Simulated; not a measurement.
The relaxed structure here is a generated cell of NiO: the first start was made by placing the elements on the sites of a structure type, and the end was not matched to a known phase here, so it may be hypothetical. Known forms of NiO include space group No. 225.

One stationary structure of NiO. Calculation: r2SCAN (plane waves to 500 eV, PAW, scalar-relativistic).

```xyz
8
Lattice="4.4799 0.0000 0.0000 0.0000 4.4799 0.0000 0.0000 0.0000 4.4799" Properties=species:S:1:pos:R:3 pbc="T T T"
Ni     3.3785     3.3785     3.3785
Ni     1.1385     3.3414     1.1015
Ni     1.1015     1.1385     3.3414
Ni     3.3414     1.1015     1.1385
O      0.0536     0.0536     0.0536
O      2.2936     2.1864     4.4263
O      4.4263     2.2936     2.1864
O      2.1864     4.4263     2.2936
```

**Question.** Determine the symmetry and give the standard cell with its independent sites.

**Answer.** Space group P2₁3 (No. 198); a = 4.480 Å, b = 4.480 Å, c = 4.480 Å, α = 90.00°, β = 90.00°, γ = 90.00°

```json
[
 {"atom": "Ni", "site": "4a", "symmetry": ".3.", "x": "0.7541", "y": "0.7541", "z": "0.7541"},
 {"atom": "O", "site": "4a", "symmetry": ".3.", "x": "0.0120", "y": "0.0120", "z": "0.0120"}
]
```

**Question.** Give the shortest distances between elements (the closest pairs, up to four, under 3.6 Å).

**Answer.** Ni–O 1.92 Å; O–O 3.09 Å; Ni–Ni 3.14 Å.

The volume per atom is 11.24 Å³ and the band gap is 0.39 eV, indirect (valence top at 55 % of the way from Γ to R, conduction bottom at k = (0, 0, 0.25)) (no spin-orbit coupling). The magnetic moment is net 1.00 μB/atom, ferromagnetic.

Spin state reached: ferromagnetic (net 1.00 μB/atom), from parallel starting moments; other spin orders were not run from this start. Real NiO is an antiferromagnetic insulator. The d or f electrons are treated with no Hubbard U.

The run could not lose the symmetry of its start, so the end can be a saddle point.
